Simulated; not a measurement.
Q: Each is relaxed and computed with PBEsol (plane waves, PAW). Which is the only one with a gap?
A) TePb2S, R-3m (Te on 3b, Pb on 6c, S on 3a)
B) Ti2C, R-3m (Ti on 6c, C on 3b)
C) SiGe, R-3m (Ge on 3a, Si on 3b)
D) CaSi2, R-3m (Ca on 6c, Si on 6c, Si on 6c)

A: A, TePb2S, R-3m (Te on 3b, Pb on 6c, S on 3a). TePb2S: gap 0.40 eV; SiGe: metal; Ti2C: metal; CaSi2: metal. Typed or built starts, not in the databases checked: SiGe, R-3m (Ge on 3a, Si on 3b). Standing as an ambient phase not checked: TePb2S, R-3m (Te on 3b, Pb on 6c, S on 3a); Ti2C, R-3m (Ti on 6c, C on 3b); CaSi2, R-3m (Ca on 6c, Si on 6c, Si on 6c). All cells were relaxed under the symmetry of their starts (and spin orders); stability against distortions was not tested throughout. Rows with no word on spin ran without spin polarisation. Scalar-relativistic: spin–orbit coupling is off unless named, which matters more the heavier the elements.

Potentials: the later of the program's two PAW sets.
